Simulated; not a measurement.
How far is this LiBH4 from the hull?

Theory: DFT PBE, scalar-relativistic, plane waves, PAW. All cells share a 420 eV cutoff and Γ-centred k meshes spaced at most about 0.3 Å⁻¹ (2π included). No spin polarisation.

Energies over the elements count from the elements' standard structures at the same level (H₂ as a molecule), with no fitted energy shifts.

These are static total energies at zero pressure. With hydrogen, zero-point motion can shift formation energies by some tens of meV/atom.

The competitors are the elements and 6 reference phases of this chemical system (from databases or known types: B5H9, BH3, LiB, LiB3, LiBH4, LiH), relaxed at the same level; some compounds that the Crystallography Open Database lists (B3H4, B3H5, LiB5H5, LiB6H6) aren't among them, so the margin is a lower bound.

The candidate was reached from: 4-connected net, bridging atoms on its edges, bridges bent.

```xyz
24
Lattice="-4.5031 4.5031 4.5031 4.5031 -4.5031 4.5031 4.5031 4.5031 -4.5031" Properties=species:S:1:pos:R:3 pbc="T T T"
Li   -1.2649    1.2649    1.2649
Li    3.2381    3.2381    3.2381
Li    1.2649   -1.2649    1.2649
Li    1.2649    1.2649   -1.2649
B     3.0057   -3.0057    3.0057
B     1.4974    1.4974    1.4974
B    -3.0057    3.0057    3.0057
B     3.0057    3.0057   -3.0057
H     2.7098   -2.7098    4.1522
H     0.3509    1.7932    1.7932
H    -2.3033    2.3033    2.3033
H     2.7098    4.1522   -2.7098
H     2.7098    4.8539    2.7098
H     2.1998    2.1998    2.1998
H     4.8539    2.7098    2.7098
H     2.7098    2.7098    4.8539
H     2.3033   -2.3033    2.3033
H     1.7932    0.3509    1.7932
H    -2.7098    2.7098    4.1522
H     4.1522    2.7098   -2.7098
H     4.1522   -2.7098    2.7098
H     1.7932    1.7932    0.3509
H    -2.7098    4.1522    2.7098
H     2.3033    2.3033   -2.3033
```

Q: Is it stable, and against what?

A: Not the lowest form: another structure of the same formula lies lower. Its formation energy is -0.262 eV/atom. The lowest competing phase at this composition is this:

```json
{"phase": "LiBH4", "space group": "Pnma (No. 62)", "source": "Materials Project", "share of atoms": "1.0000", "ΔE_f (eV/atom)": "-0.338"}
```

The candidate lies 76 meV/atom above this phase (75 meV/atom from unrounded values). Its margin to the true hull is at least that. The candidate matches no cell in the subsets of the Crystallography Open Database and the Materials Project at hand. It is metastable at best. Shaken at random and relaxed again it fell by 59 meV/atom, so it probably isn't a firm minimum.
